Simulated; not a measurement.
An unnamed-code run. Input:

Unnamed-code input:
```yaml
crystal:
  lattice:
    - [4.7888605289, 0.0, 0.0]
    - [0.0, 4.7888605289, 0.0]
    - [0.0, 0.0, 3.1858497657]
  atoms:
    - { symbol: Hf, position: [0.0, 0.0, 0.0] }
    - { symbol: Hf, position: [0.5, 0.5, 0.5] }
    - { symbol: O, position: [0.1951091566, 0.8048908434, 0.5] }
    - { symbol: O, position: [0.8048908434, 0.1951091566, 0.5] }
    - { symbol: O, position: [0.6951091566, 0.6951091566, 0.0] }
    - { symbol: O, position: [0.3048908434, 0.3048908434, 0.0] }
kpoints:
  mp_grid: { grid: [6, 6, 9] }
  band_path:
    path:
      - [[0.0, 0.0, 0.0], [0.0, 0.5, 0.0], [0.5, 0.5, 0.0], [0.0, 0.0, 0.0], [0.0, 0.0, 0.5], [0.0, 0.5, 0.5], [0.5, 0.5, 0.5], [0.0, 0.0, 0.5]]  # Γ-X-M-Γ-Z-R-A-Z
      - [[0.0, 0.5, 0.0], [0.0, 0.5, 0.5]]  # X-R
      - [[0.5, 0.5, 0.0], [0.5, 0.5, 0.5]]  # M-A
      - [VBM, CBM]
    npoints: 12
basis: { xc_grid: 2 }
hamiltonian:
  xc: lda
  pseudopotentials: { kind: paw }
scf:
  n_extra_bands: 12
  convergence: { dr2_threshold: 0.0000000001 }
  occupations: { method: fixed }
checkpoint: { write: static.run }
output:
  forces: true
  stress: true
  eigenvalues: true
  cutoff_correction: 700 eV
  dos:
    e_range: [-15.0, 12.0]
    de: 0.05
    nscf_kmesh: { grid: [9, 9, 13] }
    projected: { site_lists: { cell: [Hf, O] } }
```

Output (shortened):

```
Pseudopotentials: kind: paw
Pseudopotential: Hf, paw, valence charge 26
Pseudopotential: O, paw, valence charge 6
Functional definition: SPW92
Crystal: 6 atoms, lattice volume = 73.062 Å³
Basis set: ecut = 420 eV, 1431 PW (Γ), exchange–correlation on 72×72×48 points (8 copies of the dense FFT grid, shifted against one another)
Bands: 50, of which v1, the nominal top of the filled ones, is band 38 counted from 1 (37 counted from 0)
Symmetry: 16 space group operations
Space group: P42/mnm (ITA 136), of the structure as read, at distance tolerance 4.2e-5 Å
k-points: 50 of 324
PAW frozen core: Hf, regenerated for the run's functional, and the local potential with it
PAW frozen core: O, regenerated for the run's functional, and the local potential with it
Initial wavefunctions: pseudopotential atomic-orbital guess
Eigensolver: davidson
Functional: x = slater, c = lda
SCF iter   1: F=—  HF=-33185.927912 eV  |F-HF|=—  |Δ(HF+E_count)|=         —  Δρ=1.84e-2  dr2=2.24e-1  ethr=1.77e-3  ⟨swp⟩=4.0  Hψ=7068  notcnv=0  defer=375
all-band conjugate gradients solve this SCF's bands
preconditioner: auto → Resta (q_TF=auto, 2.746 Å⁻¹)
SCF iter   2: F=—  HF=-33185.873024 eV  |F-HF|=—  |Δ(HF+E_count)|=   5.49e-2  Δρ=4.69e-3  dr2=5.88e-3  ethr=2.94e-4  ⟨swp⟩=2.0  Hψ=3772  notcnv=0  defer=487
SCF iter   3: F=—  HF=-33185.871315 eV  |F-HF|=—  |Δ(HF+E_count)|=   1.71e-3  Δρ=2.24e-3  dr2=1.99e-3  ethr=7.73e-6  ⟨swp⟩=2.0  Hψ=3787  notcnv=0  defer=500
SCF iter   4: F=—  HF=-33185.871058 eV  |F-HF|=—  |Δ(HF+E_count)|=   2.57e-4  Δρ=8.75e-4  dr2=4.19e-4  ethr=2.62e-6  ⟨swp⟩=2.1  Hψ=3123  notcnv=0  defer=432
SCF iter   5: F=—  HF=-33185.870736 eV  |F-HF|=—  |Δ(HF+E_count)|=   3.22e-4  Δρ=1.89e-4  dr2=2.47e-5  ethr=5.51e-7  ⟨swp⟩=2.2  Hψ=3804  notcnv=0  defer=269
SCF iter   6: F=—  HF=-33185.870733 eV  |F-HF|=—  |Δ(HF+E_count)|=   2.05e-6  Δρ=3.32e-5  dr2=1.05e-6  ethr=3.25e-8  ⟨swp⟩=2.0  Hψ=3954  notcnv=0  defer=269
SCF iter   7: F=—  HF=-33185.870734 eV  |F-HF|=—  |Δ(HF+E_count)|=   9.81e-7  Δρ=6.04e-6  dr2=3.88e-8  ethr=1.38e-9  ⟨swp⟩=2.0  Hψ=4101  notcnv=0  defer=269
SCF iter   8: F=—  HF=-33185.870734 eV  |F-HF|=—  |Δ(HF+E_count)|=  4.87e-10  Δρ=1.71e-6  dr2=3.24e-9  ethr=5.10e-11  ⟨swp⟩=2.3  Hψ=3993  notcnv=0  defer=269
SCF iter  10: F=-33185.870734 eV  HF=-33185.870734 eV  |F-HF|=7.28e-12  |Δ(HF+E_count)|=  7.28e-12  Δρ=9.85e-8  dr2=7.43e-12  ethr=1.00e-12  ⟨swp⟩=4.1  Hψ=8234  notcnv=0
SCF 1 converged in 10 iterations: F = -33185.870734 eV  dr2 = 7.43e-12
NSCF: frozen V_eff on 40 k-points
NSCF: frozen V_eff on 40 k-points
NSCF: frozen V_eff on 40 k-points
NSCF: frozen V_eff on 40 k-points
NSCF: frozen V_eff on 11 k-points
NSCF: frozen V_eff on 6 k-points
NSCF: frozen V_eff on 5 k-points
NSCF: frozen V_eff on 5 k-points
NSCF: frozen V_eff on 5 k-points
NSCF: frozen V_eff on 5 k-points
NSCF: frozen V_eff on 124 k-points
NSCF: frozen V_eff on 105 k-points
SCF converged after 10 iterations
Free energy (F): -33185.870734 eV
Harris-Foulkes:  -33185.870734 eV  (|F-HF|=7.28e-12)
Internal energy: -33185.870734 eV  (E = F + TS)
E sigma→0 (E₀):  -33185.870734 eV
Estimated correction to a cutoff of 700 eV: -0.041904 eV
Fermi energy:    12.544399 eV
--- Per-component energies (eV) ---
  E_band       = -106.324690
  E_kinetic    = 1542.654486
  E_local      = -12881.647406  (includes V_loc(G=0)·N_el)
  E_nonlocal   = -2261.548665
  E_hartree    = 5859.193293
  E_xc         = -884.780585
  E_vxc        = -905.690691  (∫ρ·V_xc dr)
  E_paw        = -13961.675741  (= ΣΔE_a)
  E_vpaw       = 2681.510723  (= ΣTr[D̂ρ^β])
  E_aug_tail   = 0.010251  (compensation charges beyond the density's cutoff)
  E_ewald      = -10603.378539
  E_core_change = 5.302171  (= ΣΔE_core)
  E_smearing   =  0.000000  (= −TS)
  E_closure    =  0.000000  (closes the sum)
  Σ components = -33185.870734   (vs F -33185.870734, Δ=0.00e0)
  [band-id]    e_kinetic+e_local+e_nonlocal+2·e_hartree+e_vxc+e_vpaw+e_augmentation_tail = -106.324715   (vs E_band -106.324690, Δ=-2.52e-5)
--- Forces (eV/Å), atoms counted from 1 ---
  atom   1  Hf     0.00000000     0.00000000     0.00000000
  atom   2  Hf     0.00000000     0.00000000     0.00000000
  atom   3  O     -0.00022691     0.00022691     0.00000000
  atom   4  O      0.00022691    -0.00022691     0.00000000
  atom   5  O     -0.00022691    -0.00022691     0.00000000
  atom   6  O      0.00022691     0.00022691     0.00000000
  max |Σ_I F_I| component: 3.47e-18 eV/Å
--- Stress (GPa, compression-positive) ---
       -0.003957       0.000000       0.000000
        0.000000      -0.003957       0.000000
        0.000000       0.000000      -0.009846
  P = ⅓ Tr σ = -0.0059 GPa (-0.059 kbar)
  The stress holds the Pulay correction. Without it, at fixed plane waves, as pw.x and ABINIT print it: P = -0.9641 GPa
  The stress includes an estimate of the error left by incomplete SCF convergence (largest component 0.0000 GPa).
--- Band table (eV; the first three rows and the last of 50) ---
  k-point 0: bands = ["-47.6002", "-47.5888", "-16.6506", "-16.6506", "-16.3300", "-16.3300", "-16.2144", "-16.1452", "-4.9469", "-4.0967", "-2.8740", "-2.8740", "2.4699", "2.4699", "2.4783", "2.5175", "2.5175", "2.5178", "2.5266", "2.5266", "2.5493", "2.5571", "2.5733", "2.5783", "2.6769", "2.6769", "6.8757", "7.3704", "7.9838", "8.9093", "8.9093", "10.7161", "10.7161", "10.9811", "11.9173", "12.1603", "12.1603", "12.5444", "16.4213", "16.6048", "17.7569", "18.1421", "18.1421", "18.9060", "20.5614", "21.1608", "22.9181", "22.9181", "24.0299", "24.0299"]
  k-point 1: bands = ["-47.5971", "-47.5864", "-16.6279", "-16.6279", "-16.3278", "-16.3278", "-16.2983", "-16.2356", "-4.7856", "-3.9788", "-2.9683", "-2.9683", "2.4742", "2.4742", "2.4827", "2.5176", "2.5196", "2.5196", "2.5271", "2.5271", "2.5468", "2.5533", "2.5694", "2.5713", "2.6635", "2.6635", "7.0926", "7.5363", "8.1176", "8.8945", "8.8945", "10.5948", "10.8688", "10.8688", "11.4480", "11.9991", "11.9991", "12.4599", "16.6996", "17.0175", "17.6566", "18.0969", "18.0969", "19.2007", "20.3798", "21.3961", "23.0875", "23.0875", "24.3074", "24.3074"]
  k-point 2: bands = ["-47.5890", "-47.5803", "-16.5673", "-16.5673", "-16.5032", "-16.4563", "-16.3248", "-16.3248", "-4.3718", "-3.6966", "-3.2033", "-3.2033", "2.4858", "2.4858", "2.4979", "2.5137", "2.5234", "2.5234", "2.5301", "2.5301", "2.5404", "2.5442", "2.5485", "2.5739", "2.6316", "2.6316", "7.6791", "7.9575", "8.5093", "8.9257", "8.9257", "9.7626", "10.5041", "11.1485", "11.1485", "11.6005", "11.6005", "12.1605", "17.2766", "17.4954", "17.8201", "18.1456", "18.1456", "19.8855", "20.0187", "21.9869", "23.1352", "23.1352", "25.0985", "25.3401"]
  k-point 49: bands = ["-47.5713", "-47.5713", "-16.8513", "-16.8513", "-16.4277", "-16.4277", "-16.3513", "-16.3513", "-3.6951", "-3.6951", "-3.3056", "-3.3056", "2.5096", "2.5096", "2.5198", "2.5198", "2.5263", "2.5263", "2.5311", "2.5311", "2.5345", "2.5345", "2.5711", "2.5711", "2.5797", "2.5797", "8.3752", "8.3752", "8.3820", "8.3820", "9.4134", "9.4134", "10.5758", "10.5758", "11.4036", "11.4036", "12.0577", "12.0577", "17.6940", "17.6940", "18.3903", "18.3903", "18.9499", "18.9499", "21.9230", "21.9230", "23.1525", "23.1525", "24.0267", "24.0267"]
  band table: 50 of 50 bands, residual norms ≤ 1.0e-3 eV
```

Cost: around 80 core-seconds (rough) on shared cores.

Space group P4_2/mnm (rutile). The workflow started from a Materials Project entry (that database holds measured and hypothetical structures alike); the Crystallography Open Database copy checked does not list it. It is not the phase usual at ambient conditions (monoclinic, space group No. 14). The LDA relaxation kept the symmetry of its start; of distortions, only those at the zone centre were tested. The run is not spin-polarised. Scalar-relativistic: spin–orbit coupling is off unless named, which matters more the heavier the elements.

Potentials: the later of the program's two PAW sets.

The unnamed code is a plane-wave DFT program.
